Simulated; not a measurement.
RbCdF3:
```
CELL_PARAMETERS angstrom
      4.41095     0.00000     0.00000
      0.00000     4.41095     0.00000
      0.00000     0.00000     4.41095
ATOMIC_POSITIONS crystal
  Rb 0.00000 0.00000 0.00000
  Cd 0.50000 0.50000 0.50000
  F  0.00000 0.50000 0.50000
  F  0.50000 0.00000 0.50000
  F  0.50000 0.50000 0.00000
```

Tensor components refer to the Cartesian frame of this cell.

Question: Give the high-frequency dielectric tensor and the Born effective charge tensors of the independent atoms from DFPT, plane-wave PAW PBEsol.

Answer: 
ε∞:
```
2.48  0.00  0.00
0.00  2.48  0.00
0.00  0.00  2.48
```
Z* of atom 1 (Rb), rows: field, columns: displacement, in e:
```
1.24  0.00  0.00
0.00  1.24  0.00
0.00  0.00  1.24
```
Z* of atom 2 (Cd), rows: field, columns: displacement, in e:
```
2.37  0.00  0.00
0.00  2.37  0.00
0.00  0.00  2.37
```
Z* of atom 3 (F), rows: field, columns: displacement, in e:
```
-1.78   0.00   0.00
 0.00  -0.91   0.00
 0.00   0.00  -0.91
```

Static charges for comparison (Bader): Rb1 +0.90, Cd2 +1.42, F3 -0.77 e. Born charges measure polarisation by displacement and can exceed these by far.

Space group Pm-3m (cubic perovskite). The first step of the workflow began from a Materials Project structure, measured or hypothetical; the Crystallography Open Database copy checked does not list it. Its standing as an ambient phase is unchecked. The PBEsol relaxation kept the symmetry of its start; its stability against distortions is not shown here. Spin–orbit coupling is left out wherever it is not named.

Potentials: the later of the program's two PAW sets.
